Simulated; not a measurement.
A run. Input:

Input:
```yaml
crystal:
  lattice:
    - [-3.5976, 3.5976, 1.6701]
    - [3.5976, -3.5976, 1.6701]
    - [3.5976, 3.5976, -1.6701]
  atoms:
    - { symbol: Al, position: [0.35434, 0.85434, 0.20868] }
    - { symbol: Al, position: [0.64566, 0.14566, 0.79132] }
    - { symbol: Al, position: [0.85434, 0.64566, 0.5] }
    - { symbol: Al, position: [0.14566, 0.35434, 0.5] }
kpoints:
  mp_grid: { grid: [11, 11, 11] }
basis: { xc_grid: 2 }
hamiltonian:
  xc: pbe
  pseudopotentials: { kind: paw }
scf:
  occupations: { method: gaussian, width: 0.1 }
relax:
  f_tol: 0.02
  max_steps: 150
  cell: {}
output: { eigenvalues: true }
```

Output (shortened):

```
Pseudopotential: Al, paw, valence charge 3
Functional definition: PBE
Crystal: 4 atoms, lattice volume = 86.463 Å³
Basis set: ecut = 420 eV, 1677 PW (Γ), exchange–correlation on 72×72×72 points (8 copies of the dense FFT grid, shifted against one another)
Bands: 10, of which v1, the nominal top of the filled ones, is band 6 counted from 1 (5 counted from 0)
Symmetry: 16 space group operations
Space group: I4/mcm (ITA 140), of the structure as read, at distance tolerance 4.4e-5 Å
k-points: 126 of 1331
SCF 1 converged in 6 iterations: F = -2148.312864 eV  dr2 = 1.39e-8
relax step   1: F+E_penalty+E_count = -2148.31286397 eV  Δ(F+E_penalty+E_count) = +0.000e0 eV  max|allowed force component| = 3.780e-1 eV/Å  Δτ_max = 0.0000 Å  P = +2.710 GPa  Ω = 86.463 Å³  (6 SCF iters, dr2 threshold 1.00e-7 eV, accepted)
Crystal: 4 atoms, lattice volume = 90.082 Å³
Basis set: ecut = 420 eV, 1773 PW (Γ), exchange–correlation on 72×72×72 points (8 copies of the dense FFT grid, shifted against one another)
SCF 2 converged in 5 iterations: F = -2148.389991 eV  dr2 = 2.18e-8
relax step   2: F+E_penalty+E_count = -2148.38999133 eV  Δ(F+E_penalty+E_count) = -7.713e-2 eV  max|allowed force component| = 2.485e-2 eV/Å  Δτ_max = 0.0331 Å  P = +0.302 GPa  Ω = 90.082 Å³  energy of the carried Pulay correction = -1.000e-3 eV  (5 SCF …
Crystal: 4 atoms, lattice volume = 91.459 Å³
Basis set: ecut = 420 eV, 1789 PW (Γ), exchange–correlation on 72×72×72 points (8 copies of the dense FFT grid, shifted against one another)
SCF 3 converged in 6 iterations: F = -2148.460218 eV  dr2 = 1.30e-8
relax step   3: F+E_penalty+E_count = -2148.46021811 eV  Δ(F+E_penalty+E_count) = -7.023e-2 eV  max|allowed force component| = 6.987e-2 eV/Å  Δτ_max = 0.0020 Å  P = -0.492 GPa  Ω = 91.459 Å³  energy of the carried Pulay correction = -1.370e-3 eV  (6 SCF …
Crystal: 4 atoms, lattice volume = 91.539 Å³
Basis set: ecut = 420 eV, 1785 PW (Γ), exchange–correlation on 72×72×72 points (8 copies of the dense FFT grid, shifted against one another)
SCF 4 converged in 6 iterations: F = -2148.716578 eV  dr2 = 1.68e-9
relax step   4: F+E_penalty+E_count = -2148.71657755 eV  Δ(F+E_penalty+E_count) = -2.564e-1 eV  max|allowed force component| = 9.090e-2 eV/Å  Δτ_max = 0.0001 Å  P = -0.505 GPa  Ω = 91.539 Å³  energy of the carried Pulay correction = -1.391e-3 eV  (6 SCF …
Crystal: 4 atoms, lattice volume = 90.269 Å³
Basis set: ecut = 420 eV, 1745 PW (Γ), exchange–correlation on 72×72×72 points (8 copies of the dense FFT grid, shifted against one another)
SCF 5 converged in 6 iterations: F = -2148.897047 eV  dr2 = 3.59e-9
relax step   5: F+E_penalty+E_count = -2148.89704708 eV  Δ(F+E_penalty+E_count) = -1.805e-1 eV  max|allowed force component| = 4.584e-2 eV/Å  Δτ_max = 0.0065 Å  P = +0.442 GPa  Ω = 90.269 Å³  energy of the carried Pulay correction = -1.051e-3 eV  (6 SCF …
Crystal: 4 atoms, lattice volume = 90.536 Å³
Basis set: ecut = 420 eV, 1793 PW (Γ), exchange–correlation on 72×72×72 points (8 copies of the dense FFT grid, shifted against one another)
SCF 6 converged in 5 iterations: F = -2149.046369 eV  dr2 = 6.54e-8
relax step   6: F+E_penalty+E_count = -2149.04636851 eV  Δ(F+E_penalty+E_count) = -1.493e-1 eV  max|allowed force component| = 2.555e-2 eV/Å  Δτ_max = 0.0085 Å  P = +0.666 GPa  Ω = 90.536 Å³  energy of the carried Pulay correction = -1.123e-3 eV  (5 SCF …
Crystal: 4 atoms, lattice volume = 91.974 Å³
Basis set: ecut = 420 eV, 1805 PW (Γ), exchange–correlation on 72×72×72 points (8 copies of the dense FFT grid, shifted against one another)
SCF 7 converged in 5 iterations: F = -2148.944997 eV  dr2 = 1.10e-7
relax step   7: F+E_penalty+E_count = -2148.94499743 eV  Δ(F+E_penalty+E_count) = +1.014e-1 eV  max|allowed force component| = 9.608e-2 eV/Å  Δτ_max = 0.0003 Å  P = +1.269 GPa  Ω = 91.974 Å³  energy of the carried Pulay correction = -1.507e-3 eV  (5 SCF …
Crystal: 4 atoms, lattice volume = 93.130 Å³
Basis set: ecut = 420 eV, 1809 PW (Γ), exchange–correlation on 72×72×72 points (8 copies of the dense FFT grid, shifted against one another)
SCF 8 converged in 7 iterations: F = -2149.057034 eV  dr2 = 1.57e-11
relax step   8: F+E_penalty+E_count = -2149.05703416 eV  Δ(F+E_penalty+E_count) = -1.067e-2 eV  max|allowed force component| = 1.499e-3 eV/Å  Δτ_max = 0.0037 Å  P = -0.655 GPa  Ω = 93.130 Å³  energy of the carried Pulay correction = -1.811e-3 eV  (7 SCF iters, accepted)
Crystal: 4 atoms, lattice volume = 91.660 Å³
SCF 9 converged in 6 iterations: F = -2149.058208 eV  dr2 = 6.87e-9
relax step   9: F+E_penalty+E_count = -2149.05820831 eV  Δ(F+E_penalty+E_count) = -1.174e-3 eV  max|allowed force component| = 3.216e-2 eV/Å  Δτ_max = 0.0020 Å  P = +0.329 GPa  Ω = 91.660 Å³  energy of the carried Pulay correction = -1.423e-3 eV  (6 SCF …
Crystal: 4 atoms, lattice volume = 92.068 Å³
SCF 10 converged in 5 iterations: F = -2149.060164 eV  dr2 = 6.17e-8
relax step  10: F+E_penalty+E_count = -2149.06016393 eV  Δ(F+E_penalty+E_count) = -1.956e-3 eV  max|allowed force component| = 1.020e-2 eV/Å  Δτ_max = 0.0030 Å  P = +0.007 GPa  Ω = 92.068 Å³  energy of the carried Pulay correction = -1.532e-3 eV  (5 SCF …
Crystal: 4 atoms, lattice volume = 92.068 Å³
Basis set: ecut = 420 eV, 1793 PW (Γ), exchange–correlation on 80×80×80 points (8 copies of the dense FFT grid, shifted against one another)
SCF 11 converged in 5 iterations: F = -2149.084160 eV  dr2 = 5.69e-12
relax step  11: F+E_penalty+E_count = -2149.08416031 eV  Δ(F+E_penalty+E_count) = -2.400e-2 eV  max|allowed force component| = 1.091e-2 eV/Å  Δτ_max = 0.0000 Å  P = +0.238 GPa  Ω = 92.068 Å³  stress off target by 3.98e-1 GPa  SCF on the basis re-selected at …
Crystal: 4 atoms, lattice volume = 92.614 Å³
Basis set: ecut = 420 eV, 1809 PW (Γ), exchange–correlation on 80×80×80 points (8 copies of the dense FFT grid, shifted against one another)
SCF 12 converged in 4 iterations: F = -2149.084784 eV  dr2 = 6.90e-8
relax step  12: F+E_penalty+E_count = -2149.08478387 eV  Δ(F+E_penalty+E_count) = -6.236e-4 eV  max|allowed force component| = 1.794e-3 eV/Å  Δτ_max = 0.0004 Å  P = -0.007 GPa  Ω = 92.614 Å³  energy of the carried Pulay correction = -1.662e-4 eV  (4 SCF …
Crystal: 4 atoms, lattice volume = 92.614 Å³
Basis set: ecut = 420 eV, 1809 PW (Γ), exchange–correlation on 90×90×90 points (8 copies of the dense FFT grid, shifted against one another)
SCF 13 converged in 5 iterations: F = -2149.084955 eV  dr2 = 1.66e-11
relax step  13: F+E_penalty+E_count = -2149.08495484 eV  Δ(F+E_penalty+E_count) = -1.710e-4 eV  max|allowed force component| = 1.745e-3 eV/Å  Δτ_max = 0.0000 Å  P = -0.006 GPa  Ω = 92.614 Å³  stress off target by 6.72e-3 GPa  SCF on the basis re-selected at …
SCF converged after 5 iterations
Stability not checked: this state was not tested for a lower state beside it, because too few of the mixer's solves of this state at the end of the SCF gave a …
Free energy (F): -2149.084955 eV
Harris-Foulkes:  -2149.084955 eV  (|F-HF|=9.55e-12)
Internal energy: -2149.076801 eV  (E = F + TS)
E sigma→0 (E₀):  -2149.080878 eV
Entropy (-TS):   -0.008154 eV (-2.039 meV/atom)
Fermi energy:    4.593309 eV
--- Per-component energies (eV) ---
  E_band       = 5.519219
  E_kinetic    = 87.030148
  E_local      = -60.179355  (includes V_loc(G=0)·N_el)
  E_nonlocal   = 42.377752
  E_hartree    = 31.603493
  E_xc         = -156.098964
  E_vxc        = -111.985922  (∫ρ·V_xc dr)
  E_paw        = -1869.663190  (= ΣΔE_a)
  E_vpaw       = -14.930373  (= ΣTr[D̂ρ^β])
  E_aug_tail   = -0.000008  (compensation charges beyond the density's cutoff)
  E_ewald      = -224.146676
  E_smearing   = -0.008154  (= −TS)
  E_closure    = 0.000000  (closes the sum)
  Σ components = -2149.084955   (vs F -2149.084955, Δ=0.00e0)
--- Forces (eV/Å), atoms counted from 1 ---
  atom   1  Al    -0.00174524    -0.00174524     0.00000000
  atom   2  Al     0.00174524     0.00174524     0.00000000
  atom   3  Al     0.00174524    -0.00174524     0.00000000
  atom   4  Al    -0.00174524     0.00174524     0.00000000
  max |Σ_I F_I| component: 2.60e-18 eV/Å
--- Stress (GPa, compression-positive) ---
       -0.006198       0.000000       0.000000
        0.000000      -0.006198       0.000000
        0.000000       0.000000      -0.006722
  P = ⅓ Tr σ = -0.0064 GPa (-0.064 kbar)
--- Band table (eV; the first three rows and the last of 126) ---
  k-point 0: bands = ["-5.3929", "-1.6852", "-0.9341", "-0.9341", "0.4956", "3.4475", "5.4516", "5.4516", "7.6115", "11.3808"]
  k-point 1: bands = ["-5.3667", "-1.9282", "-0.9197", "-0.8158", "0.6848", "3.2816", "5.3410", "5.6976", "7.7936", "10.2942"]
  k-point 2: bands = ["-5.2909", "-2.3717", "-0.8797", "-0.6810", "1.1813", "2.9371", "5.1084", "6.2844", "8.1614", "9.1969"]
  k-point 125: bands = ["-4.3257", "-3.3088", "-3.2547", "1.1088", "3.4072", "3.5857", "4.9627", "6.0565", "7.2370", "8.6923"]
--- Relaxed structure (11 steps of the walk, 10 accepted, 2 SCFs on fresh bases) ---
  F+E_penalty+E_count = -2149.08495484 eV   max|allowed force component| = 1.745e-3 eV/Å   (the final SCF, on the basis selected at the relaxed cell)
  cell:  # Å, volume = 92.6137 Å³
    - [-4.134884671505338, 4.134884671505338, 1.3542170617145886]
    - [4.134884671505338, -4.134884671505338, 1.3542170617145886]
    - [4.134884671505338, 4.134884671505338, -1.3542170617145886]
  atoms:
    - { symbol: Al, position: [0.3528520656560585, 0.8528520656560585, 0.205704131312117] }
    - { symbol: Al, position: [0.6471479343439416, 0.14714793434394158, 0.7942958686878832] }
    - { symbol: Al, position: [0.8528520656560585, 0.6471479343439415, 0.5] }
    - { symbol: Al, position: [0.14714793434394152, 0.3528520656560585, 0.5] }
```

Cost: around 120 core-seconds (rough) on shared cores.

The start of the workflow was typed in or built on a structure type; neither database checked (COD, Materials Project) lists it. It is not the phase usual at ambient conditions (space group No. 225). Symmetry was held in the PBE relaxation; whether a distortion lowers the energy is not shown.

Potentials: the later of the program's two PAW sets.

The program is a plane-wave DFT code.
